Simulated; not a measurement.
Crystals of one structure type (rock salt), relaxed and computed with plane-wave PAW PBEsol.

```json
[
 {"crystal": "AlRu", "a (Å)": "4.930", "ΔH_f (eV/atom)": "0.22", "B₀ by P(V) fit (GPa)": "156", "highest Γ mode, no LO–TO term (cm⁻¹)": "335"},
 {"crystal": "ZrRu", "a (Å)": "5.287", "ΔH_f (eV/atom)": "0.10", "B₀ by P(V) fit (GPa)": "154", "highest Γ mode, no LO–TO term (cm⁻¹)": "170"},
 {"crystal": "NbRu", "a (Å)": "…", "ΔH_f (eV/atom)": "…", "B₀ by P(V) fit (GPa)": "…", "highest Γ mode, no LO–TO term (cm⁻¹)": "…"},
 {"crystal": "MoRu", "a (Å)": "5.043", "ΔH_f (eV/atom)": "0.95", "B₀ by P(V) fit (GPa)": "236", "highest Γ mode, no LO–TO term (cm⁻¹)": "92"},
 {"crystal": "NbAg", "a (Å)": "5.381", "ΔH_f (eV/atom)": "1.19", "B₀ by P(V) fit (GPa)": "135", "highest Γ mode, no LO–TO term (cm⁻¹)": "175"},
 {"crystal": "RuW", "a (Å)": "5.075", "ΔH_f (eV/atom)": "1.03", "B₀ by P(V) fit (GPa)": "254", "highest Γ mode, no LO–TO term (cm⁻¹)": "92"}
]
```

Fill in the missing entries.


- NbRu, a (Å): 5.134
- NbRu, ΔH_f (eV/atom): 0.43
- NbRu, B₀ by P(V) fit (GPa): 206
- NbRu, highest Γ mode, no LO–TO term (cm⁻¹): 189

Typed or built starts, not in the databases checked: AlRu, rock salt; ZrRu, rock salt; NbRu, rock salt; MoRu, rock salt; NbAg, rock salt; RuW, rock salt. Unstable at this level: AlRu, rock salt; ZrRu, rock salt; NbRu, rock salt; MoRu, rock salt; NbAg, rock salt; RuW, rock salt. All cells were relaxed under the symmetry of their starts (and spin orders); stability against distortions was not tested throughout. Named crystals with no word on spin ran without spin polarisation. Spin–orbit coupling is left out wherever it is not named.

Potentials: the earlier of the program's two PAW sets. The files were generated under PBE; for other functionals the program regenerates the frozen cores, and for LDA and PBEsol the local potential too.

Formation energies count from the lowest solids of the elements computed at the same level, not from gases.
